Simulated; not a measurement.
hypothetical SiSe₂ (2H-MoS2 type, space group P6_3/mmc)

```xyz
6
Lattice="3.4775 0.0000 0.0000 -1.7388 3.0116 0.0000 0.0000 0.0000 11.2860" Properties=species:S:1:pos:R:3 pbc="T T T"
Si     0.0000     2.0078     2.8215
Si     1.7388     1.0039     8.4645
Se     0.0000     2.0078     6.8908
Se     1.7388     1.0039     1.2478
Se     1.7388     1.0039     4.3952
Se     0.0000     2.0078    10.0382
```

The slice is a (0001) plane (indices of the conventional cell) through the point (0.333, 0.667, 0.250) (fractional), spanned by u = [110] and v = [1 -1 0] in vectors of this cell: u (3.48 Å) and v (6.02 Å, at 90° to u). It covers one period; positions are fractions (u, v).

These are PBE-D3(BJ) (plane waves to 420 eV, PAW, scalar-relativistic) values and carry that method's errors. k mesh 15×15×4. These are valence fields of a PAW run, semicore shells included where kept as valence: close to a nucleus they are smooth pseudo fields. SiSe2 was placed on the 2H-MoS2 prototype; in this space group it isn't among the measured cells at hand, so it is a hypothetical phase, unless it forms under other conditions; the measured ambient cells at hand have space group No. 72. SiSe2 was relaxed with its symmetry unable to fall. The PAW data are the program's earlier set.

Sketch the electrostatic potential energy of an electron, from the cell's mean on this plane as a map.


```
|xxxxxxxxxxxx33778888887733xxxxxxxxxx|
|xxxxxxxxxx004477888888774400xxxxxxxx|
|xxxxxxxxxx225577888888775522xxxxxxxx|
|xxxxxxxx1144777788888877774411xxxxxx|
|xxxx001144667788888888887766441100xx|
|222233557788888888888888888877553322|
|666677778888888888888888888888777766|
|888888999999888877777788889999998888|
|999999999988777766666677778899999999|
|999999998877554433223344557788999999|
|9999998866441100xxxxxx00114466889999|
|999988774400xxxxxxxxxxxxxx0044778899|
|9999885511xxxxxxxxxxxxxxxxxx11558899|
|9988774400xxxxxxxxxxxxxxxxxx00447788|
|99887733xxxxxxxxxxxxxxxxxxxxxx337788|
|99886633xxxxxxxxxxxxxxxxxxxxxx336688|
|88887733xxxxxxxxxxxxxxxxxxxxxx337788|
|8888774400xxxxxxxxxxxxxxxxxx00447788|
|8888775522xxxxxxxxxxxxxxxxxx22557788|
|888877774411xxxxxxxxxxxxxx1144777788|
|8888887766441100xxxxxx00114466778888|
|888888888877553322222233557788888888|
|888888888888777766666677778888888888|
|777788889999998888888888999999888877|
|666677778899999999999999999988777766|
|223344557788999999999999998877554433|
|xxxx001144668899999999998866441100xx|
|xxxxxxxx0044778899999988774400xxxxxx|
|xxxxxxxxxx115588999999885511xxxxxxxx|
|xxxxxxxxxx004477889988774400xxxxxxxx|
|xxxxxxxxxxxx33778899887733xxxxxxxxxx|
|xxxxxxxxxxxx33668899886633xxxxxxxxxx|
```
Scale: ten equal steps from -3.00 (start of '0') to 5.56 (end of '9'), in the order '0123456789'. Values: electrostatic potential energy of an electron, from the cell's mean, in eV. The map has 18 points along u (two characters each, u = 0 at the left) and 32 along v (v = 0 in the bottom row). Points within 1 Å of a nucleus are blanked (x), as the pseudised field means little there. Values under -3 eV are set to -3. The zero, the cell's mean, hangs on the PAW cores.
